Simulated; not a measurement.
According to DFT-PBEsol with PAW potentials, Si3N4 in the cubic phase (Fd-3m; Si on 16c, Si on 8b, N on 32e) relaxes to a = 7.743 Å. Si on 16c has 6 nearest neighbours from 1.88 Å (octahedral); Si on 8b has 4 nearest neighbours from 1.78 Å (tetrahedral). Its formation energy from the elements is -1.13 eV/atom, with no fitted shifts.

It is gapped at this level: 3.29 eV (indirect). The valence maximum lies on the K–Γ line, 56 % of the way from K and the conduction minimum at Γ. HSE06 on the same cell gives 4.73 eV. The hole mass is 0.35, 1.1, 5.6 mₑ (principal values).

The bulk modulus is 308 GPa. The relaxed-ion elastic constants in GPa are C11 = 536, C12 = 195, C44 = 332. The elastic constants imply a Debye temperature near 1290 K. Perturbation theory gives ε∞ = 5.31. Letting the ions move raises it to ε0 = 12.6. Born charges are Si +3.60 to +3.67, N -2.73 e. The phonon dispersion is stable (no imaginary branch). Without the LO–TO term the highest mode at Γ lies at 28.60 THz.

The PBEsol relaxation kept the symmetry of its start. The references are the lowest solids computed at this level, not always the standard phases (solids in place of the gases).

Potentials: the earlier of the program's two PAW sets. The files were generated under PBE; for other functionals the program regenerates the frozen cores, and for LDA and PBEsol the local potential too.
